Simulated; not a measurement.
This TiPS structure is the end of a relaxation. The cell was found from a structure generator's guess, not taken from experiment.

These are results of an electronic-structure code, DFT PBE+D3(BJ), scalar-relativistic, plane waves, PAW, not measurements. Cutoff 420 eV, Γ-centred mesh, Gaussian smearing, no spin polarisation.

```xyz
6
Lattice="3.2619 0.0000 0.0000 -1.6309 2.8249 0.0000 0.0000 0.0000 11.5691" Properties=species:S:1:pos:R:3 pbc="T T T"
Ti    0.0000    1.8833    1.1356
Ti    1.6309    0.9416   10.4335
P     1.6309    0.9416    6.3950
P     0.0000    1.8833    5.1741
S     0.0000    0.0000    2.5548
S     0.0000    0.0000    9.0143
```

Energies over the elements count from the elements' standard structures at the same level, with no fitted energy shifts. The references include black phosphorus.

Problem. Find its symmetry and describe it.

Solution. P-3m1 (No. 164). Conventional cell: a = 3.262 Å, c = 11.569 Å. Around Ti lie 3 S at 2.36 Å; around P lie 3 P at 2.24 Å; S has 3 Ti at 2.36 Å.

Problem. What is its formation energy per atom?

Solution. −0.58 eV/atom. A negative formation energy is needed for stability but isn't enough: competing phases decide.

Problem. Is it a metal?

Solution. Yes, bands cross the Fermi level on the 12×12×4 mesh.

The last run used a 12×12×4 mesh (in the run's order of axes) for its 6-atom cell and Gaussian smearing of 0.10 eV. Symmetry constrained the relaxation, so the result can be a saddle point.

Wall time of the runs with 6 atoms in the input, where recorded: PBE+D3(BJ) single point, 12 s; PBE+D3(BJ) cell relaxation (2 runs), 63 to 95 s each. They ran on one thread of Intel Xeon at 2.7 GHz. Launch command: `dft run input.yaml --threads 1 --pin off --max-ram 2560MiB --backend cpu --events-out ev --progress --plain --runs-dir out`. This isn't a like-for-like benchmark. The hosts were shared, so the times are rough. The program was a development build.
